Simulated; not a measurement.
The following input was run with an electronic-structure code.

```yaml
crystal:
  lattice:
    - [-2.7212880429, 2.7212880429, 3.7776376744]
    - [2.7212880429, -2.7212880429, 3.7776376744]
    - [2.7212880429, 2.7212880429, -3.7776376744]
  atoms:
    - { symbol: Sr, position: [0.0, 0.0, 0.0] }
    - { symbol: Mg, position: [0.5, 0.5, 0.0] }
    - { symbol: Mg, position: [0.75, 0.25, 0.5] }
    - { symbol: Mg, position: [0.25, 0.75, 0.5] }
basis:
  ecutwfc: 420
kpoints:
  mp_grid: { grid: [12, 12, 12] }
hamiltonian:
  xc: pbesol
scf:
  occupations: { method: gaussian, width: 0.1 }
output:
  forces: true
  stress: true
  eigenvalues: true
  populations: true
```

Command:
```bash
dft run input.yaml --threads 1 --pin off --max-ram 1331MiB --backend cpu --events-out ev --progress --plain --runs-dir out
```

Theory: DFT PBEsol, scalar-relativistic, plane waves, PAW.

From the run's log, abridged (iterations and final results):

```
SCF iter   1: F=—  HF=-9228.502158 eV  |F-HF|=—  |Δ(HF+E_count)|=         —  Δρ=1.55e-3  dr2=2.15e-3  ethr=1.77e-3  ⟨swp⟩=7.0  Hψ=20328  notcnv=0
SCF iter   2: F=—  HF=-9228.500988 eV  |F-HF|=—  |Δ(HF+E_count)|=   1.17e-3  Δρ=7.27e-4  dr2=7.49e-4  ethr=5.36e-6  ⟨swp⟩=2.8  Hψ=9107  notcnv=0
SCF iter   3: F=—  HF=-9228.500723 eV  |F-HF|=—  |Δ(HF+E_count)|=   2.65e-4  Δρ=1.96e-4  dr2=1.20e-4  ethr=1.87e-6  ⟨swp⟩=2.0  Hψ=6728  notcnv=0
SCF iter   4: F=—  HF=-9228.500680 eV  |F-HF|=—  |Δ(HF+E_count)|=   4.25e-5  Δρ=1.04e-4  dr2=4.21e-6  ethr=3.00e-7  ⟨swp⟩=3.1  Hψ=7889  notcnv=0
SCF iter   5: F=—  HF=-9228.500677 eV  |F-HF|=—  |Δ(HF+E_count)|=   3.72e-6  Δρ=2.85e-5  dr2=6.29e-7  ethr=1.05e-8  ⟨swp⟩=2.0  Hψ=7195  notcnv=0
SCF iter   6: F=-9228.500677 eV  HF=-9228.500677 eV  |F-HF|=6.01e-9  |Δ(HF+E_count)|=   1.39e-8  Δρ=5.07e-6  dr2=2.79e-8  ethr=2.50e-10  ⟨swp⟩=7.5  Hψ=18702  notcnv=0
SCF 1 converged in 6 iterations: F = -9228.500677 eV  dr2 = 2.79e-8
SCF converged after 6 iterations
Free energy (F): -9228.500677 eV
Harris-Foulkes:  -9228.500677 eV  (|F-HF|=6.01e-9)
Internal energy: -9228.489110 eV  (E = F + TS)
E sigma→0 (E₀):  -9228.494893 eV
Entropy (-TS):   -0.011566 eV (-2.892 meV/atom)
Fermi energy:    5.731741 eV
--- Per-component energies (eV) ---
  E_band       = -1180.259232
  E_kinetic    = 468.889481
  E_local      = -5663.771628  (includes V_loc(G=0)·N_el)
  E_nonlocal   = 492.694746
  E_hartree    = 1957.326065
  E_xc         = -254.864868
  E_vxc        = -269.396849  (∫ρ·V_xc dr)
  E_paw        = -3488.831756  (= ΣΔE_a)
  E_vpaw       = -123.323805  (= ΣTr[D̂ρ^β])
  E_aug_tail   = -0.000008  (compensation charges beyond the density's cutoff)
  E_ewald      = -2740.242076
  E_core_change = 0.310934  (= ΣΔE_core)
  E_smearing   = -0.011566  (= −TS)
--- Forces (eV/Å), atoms counted from 1 ---
  atom   1  Sr     0.00000000     0.00000000     0.00000000
  atom   2  Mg     0.00000000     0.00000000     0.00000000
  atom   3  Mg     0.00000000     0.00000000     0.00000000
  atom   4  Mg     0.00000000     0.00000000     0.00000000
--- Stress (GPa, compression-positive) ---
       -0.480242       0.000000       0.000000
        0.000000      -0.480242       0.000000
        0.000000       0.000000      -0.174099
  P = ⅓ Tr σ = -0.3782 GPa (-3.782 kbar)
--- Band table (eV; the first three rows and the last of 163) ---
  k-point 0: bands = ["-69.8306", "-69.8304", "-69.6726", "-36.7743", "-36.7743", "-36.7738", "-36.7730", "-36.7730", "-36.7720", "-36.6126", "-36.6114", "-36.6114", "-29.6839", "-11.7789", "-11.7789", "-11.7734", "0.0786", "5.7909", "5.8005", "5.8005", "7.5681", "7.6410", "7.7122", "7.7122"]
  k-point 1: bands = ["-69.8306", "-69.8304", "-69.6726", "-36.7743", "-36.7742", "-36.7738", "-36.7731", "-36.7730", "-36.7720", "-36.6126", "-36.6114", "-36.6114", "-29.6839", "-11.7807", "-11.7795", "-11.7740", "0.1590", "5.5470", "5.7212", "5.7369", "6.7833", "7.7568", "7.8977", "7.9432"]
  k-point 2: bands = ["-69.8306", "-69.8304", "-69.6726", "-36.7744", "-36.7739", "-36.7739", "-36.7734", "-36.7730", "-36.7720", "-36.6126", "-36.6114", "-36.6114", "-29.6837", "-11.7856", "-11.7811", "-11.7758", "0.3968", "5.0890", "5.5785", "5.6048", "5.8486", "7.9072", "8.1743", "8.3629"]
  k-point 162: bands = ["-69.8305", "-69.8305", "-69.6726", "-36.7747", "-36.7747", "-36.7741", "-36.7727", "-36.7727", "-36.7717", "-36.6127", "-36.6113", "-36.6113", "-29.6830", "-11.7991", "-11.7888", "-11.7888", "2.5906", "2.8348", "3.9948", "5.2635", "5.2635", "6.3117", "8.7077", "8.7077"]
--- Löwdin populations: 4 sites ---
  site symbol q [e]
     0     Sr      9.1094
     1     Mg      9.4752
     2     Mg      9.5054
     3     Mg      9.5054
  spilling = 0.060114 (of n_electrons = 40.000000)
```

The run converged.

The PBEsol single point behind this (4 atoms in its input) took 9.1 s on one thread (processor not recorded). The program was a development build.
